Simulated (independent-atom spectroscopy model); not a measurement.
X-ray reflectivity of Nb₂O₅ / Hf / Al₂O₃ / Nb / Si

Calculated: specular X-ray reflectivity by Parratt recursion with Névot-Croce roughness and Henke factors; no beam divergence or background; θ is the grazing angle of incidence, not 2θ. Photon energy 8047.8 eV; layers from the top.

| layer | density (g/cm³) | thickness (nm) | roughness of its top (nm) |
| --- | --- | --- | --- |
| Nb₂O₅ | 4.05 | 55.9 | 0.43 |
| Hf | 13.06 | 13 | 0.42 |
| Al₂O₃ | 3.59 | 10.8 | 0.25 |
| Nb | 8.32 | 5.67 | 0.69 |
| Si | 2.33 | substrate | 0.99 |

(θ (°), log₁₀ R): (0.060, -0.01), (0.070, -0.01), (0.080, -0.01), (0.090, -0.01), (0.100, -0.01), (0.110, -0.02), (0.120, -0.02), (0.130, -0.02), (0.140, -0.02), (0.150, -0.02), (0.160, -0.03), (0.170, -0.03), (0.180, -0.03), (0.190, -0.03), (0.200, -0.04), (0.210, -0.04), (0.220, -0.05), (0.230, -0.05), (0.240, -0.06), (0.250, -0.07), (0.260, -0.09), (0.270, -0.13), (0.280, -0.25), (0.290, -0.62), (0.300, -0.37), (0.310, -0.85), (0.320, -0.99), (0.330, -0.41), (0.340, -0.46), (0.350, -0.90), (0.360, -0.91), (0.370, -0.46), (0.380, -0.39), (0.390, -0.51), (0.400, -0.76), (0.410, -0.70), (0.420, -0.49), (0.430, -0.44), (0.440, -0.54), (0.450, -0.79), (0.460, -0.93), (0.470, -0.82), (0.480, -0.81), (0.490, -0.94), (0.500, -1.19), (0.510, -1.54), (0.520, -1.67), (0.530, -1.35), (0.540, -1.19), (0.550, -1.30)

The reflectivity stays below one half from 0.29° on. Away from its ends the grid shows 6 minima deeper than 0.02 in log₁₀ R, and log₁₀ R is -1.3 at 0.55°.
